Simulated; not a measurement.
What does the program print for the nuclei with this input?

The cell is a COD entry.

```yaml
crystal:
  lattice:
    - [6.42, 0.0, 0.0]
    - [0.0, 6.42, 0.0]
    - [0.0, 0.0, 6.42]
  atoms:
    - { symbol: Sb, position: [0.38, 0.38, 0.38] }
    - { symbol: Sb, position: [0.12, 0.62, 0.88] }
    - { symbol: Sb, position: [0.88, 0.12, 0.62] }
    - { symbol: Sb, position: [0.62, 0.88, 0.12] }
    - { symbol: Sb, position: [0.62, 0.62, 0.62] }
    - { symbol: Sb, position: [0.88, 0.38, 0.12] }
    - { symbol: Sb, position: [0.12, 0.88, 0.38] }
    - { symbol: Sb, position: [0.38, 0.12, 0.88] }
    - { symbol: Pt, position: [0.0, 0.0, 0.0] }
    - { symbol: Pt, position: [0.5, 0.0, 0.5] }
    - { symbol: Pt, position: [0.5, 0.5, 0.0] }
    - { symbol: Pt, position: [0.0, 0.5, 0.5] }
kpoints:
  mp_grid: { grid: [5, 5, 5] }
scf:
  occupations: { method: fermi_dirac, width: 0.05 }
hamiltonian:
  xc: pbe
  pseudopotentials: { kind: paw }
output:
  forces: true
  stress: true
  populations: true
  efg: { quadrupole_moments_barn: { Sb: -0.543 }, contact_densities: true }
```

```sh
dft run input.yaml --threads 1 --pin off --max-ram 3072MiB --backend cpu --events-out ev --progress --plain --runs-dir out
```

Of the output, the block on the nuclei alone is shown; the set-up, the SCF iterations, energies, forces and stress are cut. One atom of each set with nearly equal values is shown.

```
--- PAW observables at the nuclei: V_zz in 10²¹ V/m², potentials from the cell's mean, atoms counted from 1 ---
  atom   1  Sb V_zz =    +3.705845   η = 0.0000   by run symmetry: allowed   C_q = -48.6566 MHz
            electrostatic potential = -8415.850698 V   contact ρ = 1350073.617065 e/Å³
  atom   9  Pt V_zz =    -6.884264   η = 0.0000   by run symmetry: allowed
            electrostatic potential = -16118.240087 V   contact ρ = 12084575.010892 e/Å³
```

Hardware: 1 thread of Arm Neoverse V2 (aarch64; 28 cores open to the job, memory cap 3.0 GiB, no GPU), a shared host with a load of 0.2 a core. Wall time 27 s, CPU time 27 s, peak memory 0.69 GiB.

At this cell the PBE pressure is 8 GPa, so with PBE the cell would grow if it were relaxed. The largest force is 1.2 eV/Å, so the atoms aren't at the calculated equilibrium and relaxing them would move these values. Spin–orbit coupling is left out, which by the program's warning shifts gradients at and beside heavy atoms such as Pt by some per cent, and by up to a factor of two. With a gap of 0.20 eV under a smearing of 0.05 eV the band edges are partly filled, so small gradients can hang on the smearing and the k-mesh. With these PAW files V_zz is typically within 2 to 3 % of all-electron values, but misses above 10 % occur on Sb.
